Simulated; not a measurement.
This is a known allotrope of Hf, reached from a generated start. Known forms of Hf include space group No. 194.

The end point of a relaxation of Hf. Method: PBE (plane waves to 420 eV, PAW, scalar-relativistic).

```xyz
1
Lattice="-1.7729 1.7729 1.7729 1.7729 -1.7729 1.7729 1.7729 1.7729 -1.7729" Properties=species:S:1:pos:R:3 pbc="T T T"
Hf     0.0000     0.0000     0.0000
```

Task: Determine the symmetry and give the standard cell with its independent sites.

Result: Space group Im-3m (No. 229); a = 3.5458 Å, b = 3.5458 Å, c = 3.5458 Å, α = 90.00°, β = 90.00°, γ = 90.00°

```json
[
 {"atom": "Hf", "site": "2a", "symmetry": "m-3m", "x": "0.0000", "y": "0.0000", "z": "0.0000"}
]
```

This is the bcc (W type).

Task: Give the shortest distances between elements (the closest pairs, up to four, under 3.6 Å).

Result: Hf–Hf 3.07 Å.

```yaml
volume_per_atom: 22.29 Å³
band_gap: no gap (metallic)
Density of states at the Fermi level: about 1.9 states/eV/atom (0.05 eV Fermi–Dirac broadening, 18×18×18 k-mesh)
```

No spin polarisation in the result.

The run could not lose the symmetry of its start.
